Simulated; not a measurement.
Input:

TiTe₂:
```xyz
6
Lattice="6.6863 0.0000 0.0000 0.0000 6.6863 0.0000 0.0000 0.0000 3.6444" Properties=species:S:1:pos:R:3 pbc="T T T"
Ti     0.0000     0.0000     0.0000
Ti     3.3431     3.3431     1.8222
Te     1.9635     1.9635     0.0000
Te     5.3067     1.3796     1.8222
Te     1.3796     5.3067     1.8222
Te     4.7228     4.7228     0.0000
```

This is the PBEsol-relaxed structure.

Q: All from PBEsol (plane waves, PAW), unless another level is named. Predict the electronic character.

A: metallic (no gap).

Q: Give the formation energy from the elements (no fitted shifts).

A: -0.59 eV/atom.

Q: Predict the density of states at the Fermi level.

A: 0.31 states/eV per atom (mean over ±0.08 eV).

Q: What about the gap with spin–orbit coupling?

A: none (metallic).

Space group P4_2/mnm. A made-up cell: these elements were put on the sites of a structure type; neither database checked (COD, Materials Project) lists it. COD files the formula under space group No. 164. Whether it is the stable phase at ambient conditions was not checked. The cell was relaxed with PBEsol under the symmetry of its start; whether a distortion lowers the energy is not shown. The run is not spin-polarised. The references are the lowest solids computed at this level, not always the standard phases. Spin–orbit coupling is left out wherever it is not named.

Potentials: the earlier of the program's two PAW sets. The files were generated under PBE; for other functionals the program regenerates the frozen cores, and for LDA and PBEsol the local potential too.
